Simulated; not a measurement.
Y₂F:
```cif
data_F3Y6
_chemical_formula_sum 'Y6 F3'
_space_group_name_H-M_alt 'R-3m :H'
_space_group_IT_number 166
_space_group_name_Hall '-R 3 2"'
_cell_length_a 3.64881
_cell_length_b 3.64881
_cell_length_c 17.42829
_cell_angle_alpha 90.000
_cell_angle_beta 90.000
_cell_angle_gamma 120.000
loop_
_atom_site_label
_atom_site_type_symbol
_atom_site_symmetry_multiplicity
_atom_site_Wyckoff_symbol
_atom_site_fract_x
_atom_site_fract_y
_atom_site_fract_z
_atom_site_occupancy
Y1 Y 6 c 0.00000 0.00000 0.24867 1
F1 F 3 a 0.00000 0.00000 0.00000 1
```
(The calculation used a cell of 3 atoms; values per cell refer to that cell.)

Relaxed with PBE.

Q: Which orbitals make up the states near the Fermi level in DFT-PBE with PAW potentials?

A: Within 0.5 eV of the Fermi level: Y 4d 88 %, Y 5s 6 %. Projections are on Löwdin-orthogonalised atomic valence shells; empty p or d shells of many metals are not among them.

Q: Tabulate the density of states.

A: States/eV per cell of 3 atoms, in 0.25 eV bins, energy from the Fermi level.

```csv
E (eV),total,Y 4d,F 2p,Y 5s
-7.85,15.59,1.07,14.18,0.15
-7.60,0.00,0.00,0.00,0.00
-7.35,0.00,0.00,0.00,0.00
-7.10,0.00,0.00,0.00,0.00
-6.85,0.00,0.00,0.00,0.00
-6.60,0.00,0.00,0.00,0.00
-6.35,0.00,0.00,0.00,0.00
-6.10,0.00,0.00,0.00,0.00
-5.85,0.00,0.00,0.00,0.00
-5.60,0.00,0.00,0.00,0.00
-5.35,0.00,0.00,0.00,0.00
-5.10,0.00,0.00,0.00,0.00
-4.85,0.00,0.00,0.00,0.00
-4.60,0.00,0.00,0.00,0.00
-4.35,0.00,0.00,0.00,0.00
-4.10,0.00,0.00,0.00,0.00
-3.85,0.00,0.00,0.00,0.00
-3.60,0.06,0.00,0.00,0.05
-3.35,0.14,0.00,0.00,0.12
-3.10,0.20,0.01,0.01,0.17
-2.85,0.28,0.01,0.01,0.23
-2.60,0.38,0.03,0.02,0.30
-2.35,0.54,0.06,0.03,0.41
-2.10,0.61,0.12,0.03,0.42
-1.85,0.68,0.19,0.03,0.42
-1.60,0.81,0.30,0.03,0.43
-1.35,1.05,0.50,0.04,0.45
-1.10,1.89,1.32,0.05,0.43
-0.85,2.92,2.30,0.09,0.39
-0.60,4.35,3.71,0.13,0.33
-0.35,4.20,3.66,0.12,0.27
-0.10,2.06,1.83,0.05,0.10
0.15,2.03,1.82,0.05,0.09
0.40,2.27,2.00,0.04,0.15
0.65,2.57,2.17,0.04,0.22
0.90,2.35,1.93,0.05,0.22
1.15,3.24,2.62,0.09,0.27
1.40,3.05,2.50,0.07,0.22
1.65,2.31,1.93,0.05,0.15
1.90,2.58,2.26,0.06,0.12
2.15,3.94,3.49,0.08,0.15
2.40,5.64,4.92,0.09,0.17
2.65,2.87,2.62,0.09,0.08
2.90,2.89,2.53,0.11,0.12
3.15,2.44,2.18,0.08,0.06
3.40,3.07,2.86,0.08,0.06
3.65,2.78,2.56,0.09,0.07
```

The start of the workflow was typed in or built on a structure type; neither database checked (COD, Materials Project) lists it. Whether it is the stable phase at ambient conditions was not checked. The PBE relaxation kept the symmetry of its start; whether a distortion lowers the energy is not shown. The run is not spin-polarised. With an odd number of electrons in the cell and no spin polarisation, the count alone makes it a metal. Spin–orbit coupling is left out wherever it is not named.

Potentials: the earlier of the program's two PAW sets.
